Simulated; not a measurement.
Input:

Input:
```yaml
crystal:
  lattice:
    - [3.8184617066, 0.0, 0.0]
    - [-1.9092308533, 3.3068848413, 0.0]
    - [0.0, 0.0, 5.1582489338]
  atoms:
    - { symbol: Co, position: [0.0, 0.0, 0.5] }
    - { symbol: Co, position: [0.0, 0.0, 0.0] }
    - { symbol: Te, position: [0.6666666667, 0.3333333333, 0.75] }
    - { symbol: Te, position: [0.3333333333, 0.6666666667, 0.25] }
kpoints:
  mp_grid: { grid: [12, 12, 8] }
  band_path:
    path:
      - [[0.0, 0.0, 0.0], [0.5, 0.0, 0.0], [0.3333333333, 0.3333333333, 0.0], [0.0, 0.0, 0.0], [0.0, 0.0, 0.5], [0.5, 0.0, 0.5], [0.3333333333, 0.3333333333, 0.5], [0.0, 0.0, 0.5]]  # Γ-M-K-Γ-A-L-H-A
      - [[0.5, 0.0, 0.5], [0.5, 0.0, 0.0]]  # L-M
      - [[0.3333333333, 0.3333333333, 0.5], [0.3333333333, 0.3333333333, 0.0]]  # H-K
    npoints: 12
basis: { xc_grid: 2 }
hamiltonian:
  xc: lda
  pseudopotentials: { kind: paw }
scf:
  n_extra_bands: 8
  convergence: { dr2_threshold: 0.0000000001 }
  occupations: { method: gaussian, width: 0.05 }
checkpoint: { write: metal.run }
output:
  forces: true
  stress: true
  eigenvalues: true
  cutoff_correction: 700 eV
  dos:
    e_range: [-15.0, 12.0]
    de: 0.05
    nscf_kmesh: { grid: [19, 19, 12] }
    projected: { site_lists: { cell: [Co, Te] } }
```

Output (shortened):

```
Pseudopotential: Co, paw, valence charge 17
Pseudopotential: Te, paw, valence charge 16
Functional definition: SPW92
Crystal: 4 atoms, lattice volume = 65.134 Å³
Basis set: ecut = 420 eV, 1265 PW (Γ), exchange–correlation on 54×54×72 points (8 copies of the dense FFT grid, shifted against one another)
Bands: 41, of which v1, the nominal top of the filled ones, is band 33 counted from 1 (32 counted from 0)
Symmetry: 24 space group operations
Space group: P63/mmc (ITA 194), of the structure as read, at distance tolerance 4.0e-5 Å
k-points: 95 of 1152
SCF iter   1: F=—  HF=-23780.534380 eV  |F-HF|=—  |Δ(HF+E_count)|=         —  Δρ=1.59e-2  dr2=8.10e-2  ethr=1.77e-3  ⟨swp⟩=6.1  Hψ=15082  notcnv=0  defer=29
preconditioner: auto → Kerker (q_TF=auto, 2.734 Å⁻¹)
SCF iter   2: F=—  HF=-23780.523155 eV  |F-HF|=—  |Δ(HF+E_count)|=   1.12e-2  Δρ=5.64e-3  dr2=1.09e-2  ethr=1.23e-4  ⟨swp⟩=2.9  Hψ=6468  notcnv=0  defer=251
SCF iter   3: F=—  HF=-23780.521621 eV  |F-HF|=—  |Δ(HF+E_count)|=   1.53e-3  Δρ=1.46e-3  dr2=1.11e-3  ethr=1.65e-5  ⟨swp⟩=1.2  Hψ=3673  notcnv=0  defer=251
SCF iter   4: F=—  HF=-23780.521313 eV  |F-HF|=—  |Δ(HF+E_count)|=   3.08e-4  Δρ=3.01e-4  dr2=6.86e-5  ethr=1.69e-6  ⟨swp⟩=2.1  Hψ=4616  notcnv=0  defer=251
SCF iter   5: F=—  HF=-23780.521288 eV  |F-HF|=—  |Δ(HF+E_count)|=   2.48e-5  Δρ=9.66e-5  dr2=7.82e-6  ethr=1.04e-7  ⟨swp⟩=2.1  Hψ=4431  notcnv=0  defer=251
SCF iter   6: F=—  HF=-23780.521292 eV  |F-HF|=—  |Δ(HF+E_count)|=   4.27e-6  Δρ=4.23e-5  dr2=7.44e-7  ethr=1.18e-8  ⟨swp⟩=2.0  Hψ=5846  notcnv=0  defer=251
SCF iter   7: F=—  HF=-23780.521292 eV  |F-HF|=—  |Δ(HF+E_count)|=   8.41e-7  Δρ=2.20e-5  dr2=1.58e-7  ethr=1.13e-9  ⟨swp⟩=2.2  Hψ=6542  notcnv=0  defer=251
SCF iter   8: F=—  HF=-23780.521292 eV  |F-HF|=—  |Δ(HF+E_count)|=   2.06e-8  Δρ=6.48e-6  dr2=2.04e-8  ethr=2.40e-10  ⟨swp⟩=2.5  Hψ=5945  notcnv=0  defer=251
SCF iter  11: F=-23780.521292 eV  HF=-23780.521292 eV  |F-HF|=7.28e-12  |Δ(HF+E_count)|=  4.00e-11  Δρ=9.39e-8  dr2=5.13e-12  ethr=1.00e-12  ⟨swp⟩=8.4  Hψ=15429  notcnv=0
SCF 1 converged in 11 iterations: F = -23780.521292 eV  dr2 = 5.13e-12
NSCF: frozen V_eff on 111 k-points
NSCF: frozen V_eff on 280 k-points
SCF converged after 11 iterations
Free energy (F): -23780.521292 eV
Harris-Foulkes:  -23780.521292 eV  (|F-HF|=7.28e-12)
Internal energy: -23780.517254 eV  (E = F + TS)
E sigma→0 (E₀):  -23780.519273 eV
Entropy (-TS):   -0.004038 eV (-1.009 meV/atom)
Estimated correction to a cutoff of 700 eV: -0.010469 eV
Fermi energy:    16.984145 eV
--- Per-component energies (eV) ---
  E_band       = -829.322488
  E_kinetic    = 1286.030322
  E_local      = -8367.151174  (includes V_loc(G=0)·N_el)
  E_nonlocal   = 325.291672
  E_hartree    = 4158.467008
  E_xc         = -567.001784
  E_vxc        = -624.483416  (∫ρ·V_xc dr)
  E_paw        = -11938.024514  (= ΣΔE_a)
  E_vpaw       = -1765.943272  (= ΣTr[D̂ρ^β])
  E_aug_tail   = -0.000461  (compensation charges beyond the density's cutoff)
  E_ewald      = -8680.322147
  E_core_change = 2.193824  (= ΣΔE_core)
  E_smearing   = -0.004038  (= −TS)
  E_closure    =  0.000000  (closes the sum)
  Σ components = -23780.521292   (vs F -23780.521292, Δ=0.00e0)
  [band-id]    e_kinetic+e_local+e_nonlocal+2·e_hartree+e_vxc+e_vpaw+e_augmentation_tail = -829.322313   (vs E_band -829.322488, Δ=1.74e-4)
--- Forces (eV/Å), atoms counted from 1 ---
  atom   1  Co     0.00000000     0.00000000     0.00000000
  atom   2  Co     0.00000000     0.00000000     0.00000000
  atom   3  Te     0.00000000     0.00000000     0.00000000
  atom   4  Te     0.00000000     0.00000000     0.00000000
  max |Σ_I F_I| component: 2.31e-18 eV/Å
--- Stress (GPa, compression-positive) ---
       -0.000832       0.000000       0.000000
        0.000000      -0.000832       0.000000
        0.000000       0.000000       0.000374
  P = ⅓ Tr σ = -0.0004 GPa (-0.004 kbar)
--- Band table (eV; the first three rows and the last of 95) ---
  k-point 0: bands = ["-76.9028", "-76.8899", "-40.7465", "-40.6380", "-40.6380", "-40.6248", "-40.6248", "-40.6157", "-20.8195", "-20.8195", "-20.8053", "-20.8010", "-20.7883", "-20.7883", "-20.7874", "-20.7874", "-20.7864", "-20.7864", "1.7357", "5.4760", …
  k-point 1: bands = ["-76.9023", "-76.8904", "-40.7416", "-40.6375", "-40.6375", "-40.6253", "-40.6253", "-40.6207", "-20.8186", "-20.8186", "-20.8051", "-20.8011", "-20.7919", "-20.7919", "-20.7861", "-20.7861", "-20.7849", "-20.7849", "1.8182", "5.1486", …
  k-point 2: bands = ["-76.9009", "-76.8918", "-40.7275", "-40.6361", "-40.6361", "-40.6349", "-40.6267", "-40.6267", "-20.8162", "-20.8162", "-20.8046", "-20.8015", "-20.7969", "-20.7969", "-20.7852", "-20.7852", "-20.7832", "-20.7832", "2.0643", "4.4490", …
  k-point 94: bands = ["-76.8963", "-76.8963", "-40.6812", "-40.6812", "-40.6327", "-40.6327", "-40.6323", "-40.6323", "-20.8142", "-20.8142", "-20.8058", "-20.8058", "-20.7889", "-20.7889", "-20.7829", "-20.7829", "-20.7824", "-20.7824", "4.6561", "4.6561", …
```

Cost: around 40 core-seconds (rough) on shared cores.

Space group P6_3/mmc (NiAs type). The first step of the workflow began from a Materials Project structure, measured or hypothetical; the Crystallography Open Database files this formula in space group No. 194, but the cells were not matched. Whether it is the stable phase at ambient conditions was not checked. The cell was relaxed with LDA under the symmetry of its start; of distortions, only those at the zone centre were tested. No spin polarisation was allowed. Scalar-relativistic: spin–orbit coupling is off unless named, which matters more the heavier the elements.

Potentials: the later of the program's two PAW sets.

The program is a plane-wave DFT code.
